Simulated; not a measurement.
CoSb3 in space group Im-3 (No. 204; Co on 8c, Sb on 24g) under volume change, PBEsol in a plane-wave PAW code, shape and atoms relaxed at each volume.

```csv
V (Å³/atom),E − E(relaxed) (meV/atom),P (GPa),gap on the k-mesh (eV)
20.627,66.5,11.44,0.53
21.307,[?],[?],[?]
21.987,6.5,3.17,0.37
22.667,0.0,0.00,0.27
23.347,[?],[?],[?]
24.027,22.0,-4.91,0.11
24.707,46.9,-6.78,0.03
```

**Question.** Complete the blanks.

**Answer.** 
- 21.307, E − E(relaxed) (meV/atom): 27.8
- 21.307, P (GPa): 6.95
- 21.307, gap on the k-mesh (eV): 0.48
- 23.347, E − E(relaxed) (meV/atom): 5.8
- 23.347, P (GPa): -2.67
- 23.347, gap on the k-mesh (eV): 0.19

**Question.** What does a third-order Birch–Murnaghan fit give for V₀, B₀ and B′?

**Answer.** V₀ = 22.67 Å³/atom, B₀ = 96.7 GPa, B′ = 4.8.

The cell was relaxed with PBEsol under the symmetry of its start. The workflow began spin-polarised and lost its moments. Scalar-relativistic: spin–orbit coupling is off unless named, which matters more the heavier the elements.

Potentials: the later of the program's two PAW sets.
